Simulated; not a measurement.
A: hypothetical SnO₂ (space group P4_2/nmc), a = 3.5578 Å, b = 3.5578 Å, c = 5.4027 Å, α = 90.00°, β = 90.00°, γ = 90.00°
B: HfO2 (rutile), a = b = 4.8301 Å, c = 3.2097 Å, α = β = γ = 90.00°
C: Cu (space group P6_3/mmc), a = 2.5150 Å, b = 2.5150 Å, c = 8.2627 Å, α = 90.00°, β = 90.00°, γ = 120.00°

Scan: energy over volume and axial ratio (atoms clamped). All come from one method, each on a k mesh of its own. All were relaxed with their symmetry unable to fall. Cu is run without spin polarisation. HfO2 is run without spin polarisation. SnO2 was placed on the given prototype; in this space group it isn't among the measured cells at hand, so it is a hypothetical phase, unless it forms under other conditions; the measured ambient cells at hand have space group No. 136. Spin-orbit coupling is left out. This structure of Cu comes from the Materials Project and wasn't matched to a measured cell, so whether it has been observed is unchecked; the measured ambient cells at hand have space group No. 225. This structure of HfO2 comes from the Materials Project and wasn't matched to a measured cell, so whether it has been observed is unchecked; the measured ambient cells at hand have space group No. 14 or 225.

Rank these by modulus against c/a change at fixed volume, (3/4V)·∂²E/∂(ln c/a)² (fitted) (highest first), as PBEsol (plane waves to 420 eV, PAW, scalar-relativistic) gives it.

B (146 GPa), A (122 GPa), C (93 GPa)

(Under strain, the slope of the energy per volume gives the stress and its curvature an elastic modulus.)
